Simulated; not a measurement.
# SiGeO3: computed property card

SiGeO₃:
```yaml
crystal:
  lattice:
    - [3.40845, 0.00000, 0.00000]
    - [0.00000, 3.40845, 0.00000]
    - [0.00000, 0.00000, 4.40450]
  atoms:
    - { symbol: Si, position: [0.50000, 0.50000, 0.60396] }
    - { symbol: Ge, position: [0.00000, 0.00000, 0.15277] }
    - { symbol: O, position: [0.00000, 0.50000, 0.48271] }
    - { symbol: O, position: [0.50000, 0.00000, 0.48271] }
    - { symbol: O, position: [0.50000, 0.50000, 0.96804] }
```

Space group P4mm (No. 99); conventional cell a = b = 3.4084 Å, c = 4.4045 Å, α = β = γ = 90.00°.

Method: the unnamed program at the r²SCAN+D4 level (PAW). The cell and atoms are relaxed at this level. Other levels are named where they apply.

### Cell and energy

- Volume per atom = 10.23 Å³
- Density = 4.83 g/cm³
- Formation energy from the elements (no fitted shifts) = -1.91 eV/atom

### Electronic structure

Band gap: 2.27 eV (indirect)
Valence-band maximum: at X
Conduction-band minimum: at Z
Smallest direct gap on the standard path: 2.92 eV
Electron effective mass: 0.35, 0.48, 0.48 mₑ (principal values)
Electron effective mass with spin–orbit coupling: 0.35, 0.48, 0.48 mₑ (principal values)
Hole effective mass: 0.30, 0.50, 1.8 mₑ (principal values)
Hole effective mass with spin–orbit coupling: 0.30, 0.50, 1.8 mₑ (principal values)
HSE06 gap on the r²SCAN+D4 cell: 2.91 eV
Gap with spin–orbit coupling: 2.26 eV

### Charges

- Bader charges = Si +3.32, Ge +1.39, O -1.58 to -1.55 e

The start of the workflow was typed in or built on a structure type; neither database checked (COD, Materials Project) lists it. Its standing as an ambient phase is unchecked. The cell was relaxed with r²SCAN+D4 under the symmetry of its start; its stability against distortions is not shown here. The references are the lowest solids computed at this level, not always the standard phases (solids in place of the gases). Scalar-relativistic: spin–orbit coupling is off unless named, which matters more the heavier the elements.

Potentials: the earlier of the program's two PAW sets. The files were generated under PBE; for other functionals the program regenerates the frozen cores, and for LDA and PBEsol the local potential too.
